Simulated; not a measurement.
NbN (rock salt)

```
NbN
1.0
    0.00000     4.42125     4.42125
    2.21063     2.21063     4.42125
    2.21063     2.21063     0.00000
N Nb
2 2
Direct
  0.00000   0.00000   0.00000
  0.50000   0.00000   0.00000
  0.00000   0.50000   0.50000
  0.50000   0.50000   0.50000
```

The atoms are displaced by Q × the pattern below (from a DFPT mode at X = (0.5, 0.5, 0.0), largest move 1; Q in Å), at fixed cell. It is one choice among 2 degenerate patterns. (q is in reciprocal vectors of the primitive cell; the cell shown is doubled to hold the pattern.)

```tsv
atom	x	y	z
N1	0.000	-0.955	0.000
N2	0.000	0.955	0.000
Nb3	0.000	1.000	0.000
Nb4	0.000	-1.000	0.000
```

Level of theory: PBE (plane waves to 420 eV, PAW, scalar-relativistic). k mesh 18×18×18 (Γ-centred), Fermi-Dirac smearing 0.05 eV. E stands for the smeared free energy. With partly filled bands, energies and forces of such displacements shift with the k mesh and the smearing. NbN is run without spin polarisation. NbN was relaxed with its symmetry unable to fall. This is a high-temperature form of NbN. The zero of ΔE is the undisplaced structure.

Successive frames, forces in eV/Å:

| frame | ΔE (meV/cell) | F on N1 | F on N2 | F on Nb3 | F on Nb4 |
|---|---|---|---|---|---|
| Q = 0.229 Å | 163 | (0.000, 0.538, 0.000) | (0.000, -0.538, 0.000) | (0.000, -1.420, 0.000) | (0.000, 1.420, 0.000) |
| Q = 0.183 Å | 29 | (0.000, 0.301, 0.000) | (0.000, -0.301, 0.000) | (0.000, -0.726, 0.000) | (0.000, 0.726, 0.000) |
| Q = 0.138 Å | -28 | (0.000, 0.104, 0.000) | (0.000, -0.104, 0.000) | (0.000, -0.178, 0.000) | (0.000, 0.178, 0.000) |
| Q = 0.092 Å | -30 | (0.000, -0.032, 0.000) | (0.000, 0.032, 0.000) | (0.000, 0.165, 0.000) | (0.000, -0.165, 0.000) |

**Question.** What are the energy and the forces in the next frame, Q = 0.046 Å?

**Answer.** ΔE (meV/cell) = -8.

```json
[
 {"atom": "N1", "Fx": "0.000", "Fy": "-0.037", "Fz": "0.000"},
 {"atom": "N2", "Fx": "0.000", "Fy": "0.037", "Fz": "0.000"},
 {"atom": "Nb3", "Fx": "0.000", "Fy": "0.154", "Fz": "0.000"},
 {"atom": "Nb4", "Fx": "0.000", "Fy": "-0.154", "Fz": "0.000"}
]
```

(A displaced cell: forces are minus the slopes of the energy, force constants its curvatures, and phonons follow from these.)
